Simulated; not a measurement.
**Li3Rh: rattling a relaxed structure**

The structure comes from a generated guess, relaxed at this level; another structure or a mixture of phases may lie lower.

These are results of an electronic-structure code, DFT PBE, scalar-relativistic, plane waves, PAW, not measurements. Cutoff 420 eV; k points 18×12×10 on the computed 4-atom cell (Γ-centred); Gaussian smearing, width 0.10 eV; no spin polarisation.

The cell below (4 atoms, space group Pmmm (No. 47)) is relaxed within its symmetry.

```cif
data_structure
_symmetry_space_group_name_H-M 'P 1'
_symmetry_Int_Tables_number 1
_cell_length_a 2.5654
_cell_length_b 4.2385
_cell_length_c 5.3509
_cell_angle_alpha 90.000
_cell_angle_beta 90.000
_cell_angle_gamma 90.000
_cell_volume 58.18
loop_
_atom_site_label
_atom_site_type_symbol
_atom_site_fract_x
_atom_site_fract_y
_atom_site_fract_z
_atom_site_occupancy
Li1 Li 0.00000 0.00000 0.78036 1
Li2 Li 0.50000 0.50000 0.50000 1
Li3 Li 0.00000 0.00000 0.21964 1
Rh1 Rh 0.50000 0.50000 0.00000 1
```

For the test a repeat of it with 8 atoms (edges 2.57, 5.35, 8.48 Å) was strained at random (σ = 1.5 % a component), the atoms were moved at random (σ = 0.10 Å), and all was relaxed again on a coarse 8×4×4 mesh (in the run’s order of axes) with 0.20 eV smearing, with no symmetry imposed.

Task: Does it come back?

Result: It doesn't return. The energy falls by 15 meV/atom on that mesh, the volume changes by -1.3 %, and the end has space group P2/m (No. 10) at a loose tolerance. Relaxed again on a 14×4×8 mesh with 0.10 eV smearing, the new structure lies 13 meV/atom below the first (mesh in the axes of the run's cell; the cell below is made exact in the group named). Space group P2/m (No. 10), monoclinic, a = 2.583 Å, b = 4.382 Å, c = 5.107 Å, β = 98.1°. Around Li on a site of symmetry m lie 1 Li at 2.36 Å, 4 Li at 2.58–2.69 Å, 2 Rh at 2.64 Å, 5 Li at 2.95–3.21 Å and 2 Rh at 2.96 Å; Li on a site of symmetry 2/m has 6 Li at 2.58–2.69 Å, 2 Rh at 2.69 Å, 2 Rh at 3.02 Å and 4 Li at 3.21 Å; around Rh lie 2 Rh at 2.58 Å, 6 Li at 2.64–2.69 Å and 6 Li at 2.96–3.02 Å.

```xyz
4
Lattice="2.5830 0.0000 0.0000 0.0000 4.3819 0.0000 -0.7232 0.0000 5.0557" Properties=species:S:1:pos:R:3 pbc="T T T"
Li    1.2730    0.0000    3.6559
Li    1.2915    2.1910    0.0000
Li    0.5868    0.0000    1.3998
Rh   -0.3616    2.1910    2.5279
```

Wall times, where recorded: PBE single point (8 atoms), 12 s; PBE cell relaxation (3 runs, 4 to 8 atoms), 60 s to 7.3 min each. They ran on one thread of Intel Xeon Platinum 8259CL (Skylake/Cascade Lake). Launch command: `dft run input.yaml --threads 1 --pin off --max-ram 3072MiB --backend cpu --events-out ev --progress --plain --runs-dir out`. The times give a sense of scale, and aren't a controlled comparison. The hosts were shared, and the program was a development build.
